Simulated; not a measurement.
A starting guess for Ru:

```
CELL_PARAMETERS angstrom
      2.70000     0.00000     0.00000
     -1.35000     2.33827     0.00000
      0.00000     0.00000     4.27680
ATOMIC_POSITIONS crystal
  Ru 0.33333 0.66667 0.75000
  Ru 0.66667 0.33333 0.25000
```

**Question.** What pressure does PBE (plane waves, PAW) find here?

**Answer.** 6.4 GPa.

**Question.** Cell and atoms are relaxed under the start's symmetry. What changes?

**Answer.** The volume grows by 2.0 % and the energy changes by -6 meV/atom; space group P6_3/mmc. Structure at the end of this first relaxation, on a 14 × 14 × 8 k-mesh:
```
CELL_PARAMETERS angstrom
      2.72234     0.00000     0.00000
     -1.36117     2.35762     0.00000
      0.00000     0.00000     4.29122
ATOMIC_POSITIONS crystal
  Ru 0.33333 0.66667 0.75000
  Ru 0.66667 0.33333 0.25000
```

The PBE relaxation kept the symmetry of its start. The run is not spin-polarised.

Potentials: the later of the program's two PAW sets.
